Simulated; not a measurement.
Problem. MoN in space group P6_3mc (No. 186; Mo on 6c, Mo on 2a, N on 6c, N on 2b) is relaxed with plane-wave PAW PBE. What lattice parameters of the conventional cell result?

Solution. a = 5.750 Å, c = 5.655 Å.

Problem. Give the free coordinates with the occupied sites.

Solution. In one choice of origin and axes:

```csv
atom,site,symmetry,x,y,z
Mo,6c,.m.,0.5117,0.0233,0.4927
Mo,2a,3m.,0.0000,0.0000,0.4850
N,6c,.m.,0.1665,0.3330,0.2476
N,2b,3m.,0.6667,0.3333,0.2211
```

Problem. Is it a metal or does it have a gap at this level?

Solution. No gap at this level.

The workflow started from a Materials Project entry (that database holds measured and hypothetical structures alike); the Crystallography Open Database files this formula in space group No. 186, but the cells were not matched. Whether it is the stable phase at ambient conditions was not checked. The PBE relaxation kept the symmetry of its start; whether a distortion lowers the energy is not shown. The run is not spin-polarised. Scalar-relativistic: spin–orbit coupling is off unless named, which matters more the heavier the elements.

Potentials: the later of the program's two PAW sets.
